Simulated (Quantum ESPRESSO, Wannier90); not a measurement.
## Wannier functions of ZnO (zinc blende)

```xyz
2
Lattice="0.0000 2.2793 2.2793 2.2793 0.0000 2.2793 2.2793 2.2793 0.0000" Properties=species:S:1:pos:R:3 pbc="T T T"
Zn     0.0000     0.0000     0.0000
O      1.1396     1.1396     1.1396
```

Cell from Materials Project (mp-1986), symmetrised, no further relaxation. COD (Crystallography Open Database) has the formula in 2 space groups, this one among them (matched by group alone). Level: PBEsol, no spin polarisation, no spin-orbit coupling; pw.x of Quantum ESPRESSO at 68 Ry with PseudoDojo potentials, 12×12×12 k-points, Wannier90. Density: 12×12×12 mesh, Gaussian smearing 0.01 Ry.

A tight-binding model is made by disentanglement and projection with no localisation steps (num_iter = 0), so the 13 orbitals stay atom-like: hydrogen-like Zn: s;p;d; O: s;p, axes along x, y, z; frozen window up to 2.15 eV relative to the valence-band maximum. It follows pw.x to 1.0 meV rms for states up to 1.6 eV relative to the valence-band maximum. Matrix elements depend on this choice of orbitals and windows.

**Question.** Which pairs of orbitals on different sites are coupled most strongly? Give distance, modulus and how many such pairs a cell has.

**Answer.** 
```csv
orbital,orbital,distance of the centres (Å),modulus (eV),pairs
O s,Zn pz,1.97,1.42,4
O s,Zn py,1.97,1.42,4
O s,Zn px,1.97,1.42,4
O py,Zn pz,1.97,1.29,4
O px,Zn pz,1.97,1.29,4
O pz,Zn py,1.97,1.29,4
O px,Zn py,1.97,1.29,4
O py,Zn px,1.97,1.29,4
O pz,Zn px,1.97,1.29,4
O px,Zn s,1.97,1.20,4
O py,Zn s,1.97,1.20,4
O pz,Zn s,1.97,1.20,4
O s,Zn dxy,1.97,0.99,4
O s,Zn dxz,1.97,0.99,4
O s,Zn dyz,1.97,0.99,4
O s,Zn s,1.97,0.92,4
O pz,Zn dxy,1.97,0.58,4
O py,Zn dxz,1.97,0.58,4
O px,Zn dyz,1.97,0.58,4
Zn px,Zn py,3.22,0.58,4
Zn px,Zn pz,3.22,0.58,4
Zn py,Zn pz,3.22,0.58,4
Zn px,Zn px,3.22,0.51,2
Zn py,Zn py,3.22,0.51,2
Zn pz,Zn pz,3.22,0.51,2
Zn pz,Zn pz,3.22,0.45,4
Zn py,Zn py,3.22,0.45,4
Zn px,Zn px,3.22,0.45,4
Zn pz,Zn s,3.22,0.45,8
Zn px,Zn s,3.22,0.45,8
```
